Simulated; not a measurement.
EuS (rock salt, space group No. 225) at seven volumes, DFT-PBEsol with PAW potentials, scaled uniformly. One row is withheld.

| V (Å³/atom) | P (GPa) |
|---|---|
| 21.341 | 7.17 |
| 22.044 | 4.32 |
| 22.748 | 1.94 |
| 23.452 | 0.00 |
| 24.155 | -1.60 |
| 24.859 | -3.01 |
| 25.562 | ? |

Task: Fit the shown pressures and predict the withheld one.

Result: P = (3/2)B₀(x^(7/2) − x^(5/2))[1 + (3/4)(B′ − 4)(x − 1)] with x = (V₀/V)^(2/3). Least squares on the six rows gives V₀ = 23.451 Å³/atom, B₀ = 59.6 GPa, B′ = 5.16. At V = 25.562, x = 0.9442 and P = -4.11 GPa. The run itself gave -4.23 GPa.

Space group Fm-3m (rock salt). The cell was relaxed with PBEsol under the symmetry of its start. Spin order of the final state: ferromagnetic, chosen from 3 collinear starts compared on coarse meshes (ties went to the first, and starts can fall back to one state), not a proven ground state. The 4f shell is in the valence, and the state reached may lie above the lowest one. No Hubbard U is applied, and the run gives a metal (no gap, 6.91 μB per formula unit), whereas real EuS is a semiconductor, so the fitted V₀ and B₀ belong to this metallic state. Scalar-relativistic: spin–orbit coupling is off unless named, which matters more the heavier the elements.

Potentials: the later of the program's two PAW sets.
